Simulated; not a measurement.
Question: TaSi2 in space group P6_222 (No. 180; Si on 6j, Ta on 3d) is relaxed with plane-wave PAW LDA. What lattice parameters of the conventional cell result?

Answer: a = 4.732 Å, c = 6.518 Å.

Question: Give the free coordinates with the occupied sites.

Answer: In one choice of origin and axes:

```
atom  site  symmetry       x       y       z
----  ----  --------  ------  ------  ------
Si      6j       ..2  0.3188  0.1594  0.1667
Ta      3d       222  0.5000  0.0000  0.5000
```

Question: Is it a metal or does it have a gap at this level?

Answer: No gap at this level.

The LDA relaxation kept the symmetry of its start. The run is not spin-polarised. Scalar-relativistic: spin–orbit coupling is off unless named, which matters more the heavier the elements.

Potentials: the later of the program's two PAW sets.
